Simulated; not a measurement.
ZrRu:
```xyz
2
Lattice="0.0000 2.6436 2.6436 2.6436 0.0000 2.6436 2.6436 2.6436 0.0000" Properties=species:S:1:pos:R:3 pbc="T T T"
Ru     0.0000     0.0000     0.0000
Zr     2.6436     2.6436     2.6436
```

Relaxed with PBEsol. Special points in fractions of this cell's reciprocal vectors: Γ (0.000, 0.000, 0.000); X (0.500, 0.000, 0.500); U (0.625, 0.250, 0.625); K (0.375, 0.375, 0.750); L (0.500, 0.500, 0.500); W (0.500, 0.250, 0.750).

Q: List the band energies nearest the Fermi level at these points for PBEsol (plane waves, PAW).

A: In eV from the Fermi level; about four levels below and three above (degenerate sets whole), none deeper than 8.9 eV; points with the same levels are listed once.

| k | below | above |
|---|---|---|
| Γ | -3.38 -3.38 -3.06 -3.06 -3.06 | 4.59 4.59 4.59 |
| X | -2.60 -1.67 -0.15 -0.15 | 0.70 3.79 3.79 |
| U | -1.84 -1.66 -1.64 -0.51 | 1.64 2.77 3.17 |
| L | -1.27 -1.27 -0.41 -0.41 | 0.56 0.56 1.65 |
| W | -2.34 -2.14 -0.33 -0.13 | 1.28 2.56 2.56 |

Space group Fm-3m (rock salt). The start of the workflow was typed in or built on a structure type; neither database checked (COD, Materials Project) lists it. COD files the formula under space group No. 221, so this cell is another polymorph or a model. Whether it is the stable phase at ambient conditions was not checked. Symmetry was held in the PBEsol relaxation. At this level the phase is mechanically unstable. No spin polarisation was allowed. Scalar-relativistic: spin–orbit coupling is off unless named, which matters more the heavier the elements.

Potentials: the earlier of the program's two PAW sets. The files were generated under PBE; for other functionals the program regenerates the frozen cores, and for LDA and PBEsol the local potential too.
